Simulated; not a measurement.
A starting guess for Rb:

```
CELL_PARAMETERS angstrom
      0.00000     3.52148     3.52148
      3.52148     0.00000     3.52148
      3.52148     3.52148     0.00000
ATOMIC_POSITIONS crystal
  Rb 0.00000 0.00000 0.00000
```

Question: What pressure does plane-wave PAW r²SCAN find here?

Answer: 0.3 GPa.

Question: Cell and atoms are relaxed under the start's symmetry. What changes?

Answer: The volume grows by 8.4 % and the energy changes by -7 meV/atom; space group Fm-3m. Structure at the end of this first relaxation, on a coarse k-mesh:
```
CELL_PARAMETERS angstrom
      0.00000     3.61771     3.61771
      3.61771     0.00000     3.61771
      3.61771     3.61771     0.00000
ATOMIC_POSITIONS crystal
  Rb 0.00000 0.00000 0.00000
```

The starting cell was generated by putting Rb on the sites of the fcc structure type. Rubidium takes this structure under pressure; the phase usual at ambient conditions is bcc (space group No. 229). The r²SCAN relaxation kept the symmetry of its start; its stability against distortions is not shown here.

Potentials: the later of the program's two PAW sets.
